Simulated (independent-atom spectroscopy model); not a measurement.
Peak areas are calculated for a homogeneous solid (computed cross sections, dipole angular factors, TPP-2M paths, tabulated binding energies of the elements, no chemical shifts). The TPP-2M gap parameter is set to 0, which shortens the paths if the solid is an insulator. At this photon energy non-dipole terms are ignored and TPP-2M is extrapolated. Listed are full shells bound by more than 14 eV, with kinetic energy above 150 eV and area above 1 % of the strongest (a doublet is listed only if both partners pass the cuts on binding and kinetic energy, and then whole if its stronger partner passes 1 %); Auger lines and the 2s levels of N, O and F are left out, and shallow levels are bands in real solids. Conditions: photon energy 9251.7 eV, 54.7° between source and analyser; density 8.588 g/cm³.

**Question.** Every element of the compound shows at least one peak. Which elements are present, and in what ratio?

| binding energy (eV) | relative intensity |
| --- | --- |
| 26.7 | 2.8 |
| 33.6 | 1.8 |
| 57.3 | 2.2 |
| 83.6 | 7.0 |
| 137.1 | 4.2 |
| 196.3 | 10.6 |
| 206.1 | 8.1 |
| 359.2 | 21.3 |
| 412.4 | 12.7 |
| 484.9 | 5.4 |
| 493.2 | 3.9 |
| 506.8 | 12.4 |
| 532.0 | 7.9 |
| 714.6 | 23.4 |
| 756.5 | 13.5 |
| 884.7 | 19.0 |
| 1589.0 | 48.0 |
| 1639.0 | 36.0 |
| 2024.0 | 82.0 |
| 2264.0 | 46.8 |
| 2491.0 | 39.5 |
| 3929.0 | 100.0 |
| 4156.0 | 56.5 |
| 4465.0 | 59.5 |

In this model the signal per atom, relative to the largest, is 0.820 for the peak at 2024.0, 1.00 for the peak at 3929.0, 0.0225 for the peak at 532.0.

**Answer.** Lu₂Sn₂O₇. Assignments: 26.7 Lu 5p3/2, 33.6 Lu 5p1/2, 57.3 Lu 5s, 83.6 Sn 4p, 137.1 Sn 4s, 196.3 Lu 4d5/2, 206.1 Lu 4d3/2, 359.2 Lu 4p3/2, 412.4 Lu 4p1/2, 484.9 Sn 3d5/2, 493.2 Sn 3d3/2, 506.8 Lu 4s, 532.0 O 1s, 714.6 Sn 3p3/2, 756.5 Sn 3p1/2, 884.7 Sn 3s, 1589.0 Lu 3d5/2, 1639.0 Lu 3d3/2, 2024.0 Lu 3p3/2, 2264.0 Lu 3p1/2, 2491.0 Lu 3s, 3929.0 Sn 2p3/2, 4156.0 Sn 2p1/2, 4465.0 Sn 2s. Intensity over signal per atom gives Lu 82.0/0.820 ≈ 100, Sn 100.0/1.00 ≈ 100, O 7.9/0.0225 ≈ 350, in the ratio 2 : 2 : 7.
